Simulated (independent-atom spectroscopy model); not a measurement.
## LiHoW₂O₈: X-ray fluorescence

Material: LiHoW₂O₈, density 7.311 g/cm³ (from a DFT-relaxed cell). Calculated with the Sherman equation for a thick sample under monochromatic light: primary fluorescence only, ideal detector. Only a fixed set of main lines is modelled (Kα, Kβ; from Sc Lℓ, Lη, Lα, Lβ1-4,6,15, Lγ1-3; from Gd Mα and Mβ, which are rough), and Siegbahn partners within 80 eV are merged at their weighted mean. Lines under 1 keV or 0.3 % are left out.

Conditions: 17.479 keV photons, incidence 45°, take-off 45° from the surface.

| energy (keV) | assignment | relative intensity | depth (μm) |
| --- | --- | --- | --- |
| 1.348 | Ho Mα1,2 | 0.33 | 0.50 |
| 1.773 | W Mα1,2 | 1.9 | 0.48 |
| 1.834 | W Mβ | 0.58 | 0.43 |
| 5.943 | Ho Lℓ | 0.69 | 2.8 |
| 6.716 | Ho Lα1,2 | 20.5 | 3.6 |
| 6.790 | Ho Lη | 0.34 | 3.7 |
| 7.387 | W Lℓ | 4.7 | 4.3 |
| 7.471 | Ho Lβ4 | 3.1 | 4.4 |
| 7.526 | Ho Lβ1 | 15.7 | 4.4 |
| 7.653 | Ho Lβ3 | 4.4 | 4.6 |
| 7.910 | Ho Lβ2,15 | 4.6 | 4.8 |
| 8.391 | W Lα1,2 | 100.0 | 4.2 |
| 8.724 | W Lη | 1.9 | 4.5 |
| 8.757 | Ho Lγ1 | 2.9 | 4.6 |
| 9.072 | Ho Lγ2,3 | 1.8 | 4.4 |
| 9.525 | W Lβ4 | 8.9 | 4.5 |
| 9.612 | W Lβ6 | 1.2 | 4.6 |
| 9.672 | W Lβ1 | 73.2 | 4.6 |
| 9.819 | W Lβ3 | 11.8 | 4.7 |
| 9.960 | W Lβ2,15 | 20.2 | 4.9 |
| 11.285 | W Lγ1 | 12.8 | 4.3 |
| 11.646 | W Lγ2,3 | 4.5 | 4.0 |

The depth is the 1/e sampling depth of each line in this geometry.

No peak is listed for Li, O: its lines are not excited, lie outside the range or fall under the cut.
